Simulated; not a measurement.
Starting cell, KNbO3 (cubic perovskite):

```yaml
crystal:
  lattice:
    - [4.02662, 0.00000, 0.00000]
    - [0.00000, 4.02662, 0.00000]
    - [0.00000, 0.00000, 4.02662]
  atoms:
    - { symbol: K, position: [0.00000, 0.00000, 0.00000] }
    - { symbol: Nb, position: [0.50000, 0.50000, 0.50000] }
    - { symbol: O, position: [0.00000, 0.50000, 0.50000] }
    - { symbol: O, position: [0.50000, 0.50000, 0.00000] }
    - { symbol: O, position: [0.50000, 0.00000, 0.50000] }
```

Two-dimensional scan of atom 1 (K, nearest neighbour O at 2.847 Å; its periodic images, 4.0 Å or more away, move with it): u runs along (0.707, 0.707, 0.000), v along (0.000, 0.000, 1.000) (Cartesian). Cell and other atoms are fixed.

All values below come from PBE (plane waves to 420 eV, PAW, scalar-relativistic). k mesh 7×7×7 (Γ-centred), Fermi-Dirac smearing 0.05 eV. Fu and Fv are the components of the force on the atom. KNbO3 is run without spin polarisation. KNbO3 was relaxed with its symmetry unable to fall. The PAW data are the program's earlier set. This is a high-temperature form of KNbO3.

```tsv
Fv (eV/Å)	u = -0.430	u = -0.215	u = 0.000	u = 0.215	u = 0.430
v = -0.430	2.52	___	___	___	2.52
v = -0.215	1.17	0.90	0.80	0.90	1.17
v = 0.000	0.00	0.00	0.00	0.00	0.00
v = 0.215	-1.17	-0.90	-0.80	-0.90	-1.17
v = 0.430	-2.52	___	___	___	-2.52
```

What belongs in the gaps?


- v = -0.430, u = -0.215: 1.92
- v = -0.430, u = 0.000: 1.72
- v = -0.430, u = 0.215: 1.92
- v = 0.430, u = -0.215: -1.92
- v = 0.430, u = 0.000: -1.72
- v = 0.430, u = 0.215: -1.92

(A displaced cell: forces are minus the slopes of the energy, force constants its curvatures, and phonons follow from these.)
